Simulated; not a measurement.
ZnS:
```
CELL_PARAMETERS angstrom
      1.92321     1.11036     9.44844
     -1.92321     1.11036     9.44844
      0.00000    -2.22073     9.44844
ATOMIC_POSITIONS crystal
  Zn 0.00003 0.00003 0.00003
  Zn 0.77774 0.77774 0.77774
  Zn 0.55546 0.55546 0.55546
  S  0.91670 0.91670 0.91670
  S  0.47215 0.47215 0.47215
  S  0.69457 0.69457 0.69457
```

Relaxed with PBE.

Question: Give the Bader charges and basin volumes of the independent atoms, PBE (plane waves, PAW).

Answer: 

```
atom  Bader charge (e)  Bader volume (Å³)
----  ----------------  -----------------
Zn1              +0.89               14.2
Zn2              +0.89               13.9
Zn3              +0.89               14.0
S4               -0.89               26.4
S5               -0.89               26.4
S6               -0.89               26.2
```

Space group R3m. The workflow started from a Materials Project entry (that database holds measured and hypothetical structures alike); the Crystallography Open Database files this formula in space group No. 160, but the cells were not matched. It is not the phase usual at ambient conditions (space group No. 186, 216). The cell was relaxed with PBE under the symmetry of its start; whether a distortion lowers the energy is not shown.

Potentials: the later of the program's two PAW sets.
